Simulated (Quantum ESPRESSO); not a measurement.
Kohn-Sham bands of InSb (Cmc2₁)

```
InSb
1.0
    2.31255    -4.00263     0.00000
    2.31255     4.00263     0.00000
    0.00000     0.00000     7.61630
In Sb
2 2
Direct
  0.66812   0.33188   0.51185
  0.33188   0.66812   0.01185
  0.66550   0.33450   0.13815
  0.33450   0.66550   0.63815
```

Cell from Materials Project (mp-1007661), symmetrised, no further relaxation. Not found in the COD (Crystallography Open Database) copy used, which has the formula in other groups; not checked further. The atoms lie within 0.1 Å of the higher space group P6_3mc. Computed values, not measurements, from PBE: Quantum ESPRESSO (norm-conserving PseudoDojo potentials, cutoff 64 Ry, no spin polarisation, no spin-orbit coupling) on a Γ-centred 8×8×4 mesh, then Wannier90. Density: 8×8×4 mesh, cold smearing 0.01 Ry. Spin-orbit coupling is left out although heavy elements are present.

### Question
List the Kohn-Sham levels between −8 and 3.0 eV relative to the Fermi level at the high-symmetry points, as a band run of pw.x on that density gives them (levels within 2 meV counted together).

### Answer
| point | k (reciprocal lattice) | levels (eV) |
|---|---|---|
| Γ | 0.000 0.000 0.000 | -5.48, -0.99, -0.98, -0.38, -0.08, 0.03, 0.05, 0.32, 2.84, 2.86 |
| Y | 0.500 -0.500 0.000 | -5.75, -4.94, -3.17, -2.14, -1.82, -0.97, 1.17, 1.61 |
| C_0 | 0.667 -0.333 0.000 | -5.37, -5.36, -3.43, -2.36, -2.35, -2.14, 2.13 |
| Σ_0 | 0.333 0.333 0.000 | -5.37, -5.36, -3.43, -2.36, -2.35, -2.14, 2.13 |
| Z | 0.000 0.000 -0.500 | -3.62 (×2), -0.55 (×2), -0.54 (×2), 0.86 (×2) |
| A_0 | 0.333 0.333 -0.500 | -5.64 (×2), -2.90 (×2), -1.40 (×2), 1.56 (×2) |
| E_0 | 0.667 -0.333 -0.500 | -5.64 (×2), -2.90 (×2), -1.40 (×2), 1.56 (×2) |
| T | 0.500 -0.500 -0.500 | -5.57 (×2), -1.75 (×2), -1.65 (×2), 0.98 (×2), 2.53 (×2) |
| S | 0.500 0.000 0.000 | -5.77, -4.93, -3.17, -2.14, -1.82, -0.96, 1.18, 1.62 |
| R | 0.500 0.000 -0.500 | -5.58 (×2), -1.76 (×2), -1.64 (×2), 0.99 (×2), 2.53 (×2) |
